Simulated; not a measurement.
Ba2HfO4:
```
Ba2HfO4
1.0
   -2.07339     2.07339     6.66705
    2.07339    -2.07339     6.66705
    2.07339     2.07339    -6.66705
Ba Hf O
2 1 4
Direct
  0.35264   0.35264   0.00000
  0.64736   0.64736   0.00000
  0.00000   0.00000   0.00000
  0.50000   0.00000   0.50000
  0.00000   0.50000   0.50000
  0.15739   0.15739   0.00000
  0.84261   0.84261   0.00000
```

Relaxed with PBEsol. Independent-particle spectrum: no excitons, no local fields, no scissors shift; 0.1 eV broadening; ε₁ of the summed bands alone.

Problem. Tabulate the dielectric function from DFT-PBEsol with PAW potentials.

Solution. 

```csv
E (eV),ε₁ xx,ε₂ xx,ε₁ zz,ε₂ zz
0.0,4.36,0.00,4.60,0.00
0.4,4.37,0.00,4.61,0.00
0.8,4.40,0.00,4.64,0.00
1.2,4.45,0.00,4.70,0.00
1.6,4.52,0.00,4.78,0.00
2.0,4.63,0.00,4.90,0.00
2.4,4.77,0.00,5.06,0.00
2.8,4.97,0.00,5.28,0.00
3.2,5.25,0.00,5.58,0.00
3.6,5.76,0.04,6.04,0.00
4.0,6.22,0.35,7.04,0.14
4.4,7.52,0.99,7.87,0.82
4.8,7.26,2.13,9.02,3.00
5.2,7.56,3.89,7.79,5.24
5.6,5.80,5.04,5.86,6.55
6.0,5.11,4.66,4.93,5.20
6.4,4.16,5.43,3.11,5.29
6.8,4.05,4.94,4.51,4.68
7.2,3.54,4.94,2.72,6.85
7.6,2.66,5.11,1.29,5.09
8.0,1.99,5.79,1.59,3.90
8.4,0.38,4.10,1.85,4.29
8.8,1.62,3.92,1.36,3.58
9.2,1.40,3.86,2.29,3.25
9.6,1.52,4.22,1.93,5.74
10.0,0.41,4.08,0.69,5.21
10.4,0.16,3.56,-0.63,4.84
10.8,-0.12,3.37,-0.56,3.78
11.2,-0.32,3.10,-1.14,3.23
11.6,-0.36,2.41,-1.10,2.31
12.0,-0.38,1.93,-0.25,1.84
```

Problem. From ε at 5.5 eV (xx: 6.16 + 5.07i), find n, k, the normal reflectivity and the absorption coefficient.

Solution. n = 2.66, k = 0.953, R = 26 %, α = 2kE/ħc = 530000 cm⁻¹.

With all bands, ε∞ without local fields is 4.64 (xx = yy), 4.86 (zz). DFPT, with local fields, gives 4.43 (xx = yy), 4.56 (zz).

Space group I4/mmm. The workflow started from a Materials Project entry (that database holds measured and hypothetical structures alike); the Crystallography Open Database copy checked does not list it. Its standing as an ambient phase is unchecked. The PBEsol relaxation kept the symmetry of its start; whether a distortion lowers the energy is not shown. The run is not spin-polarised. Spin–orbit coupling is left out wherever it is not named.

Potentials: the later of the program's two PAW sets.
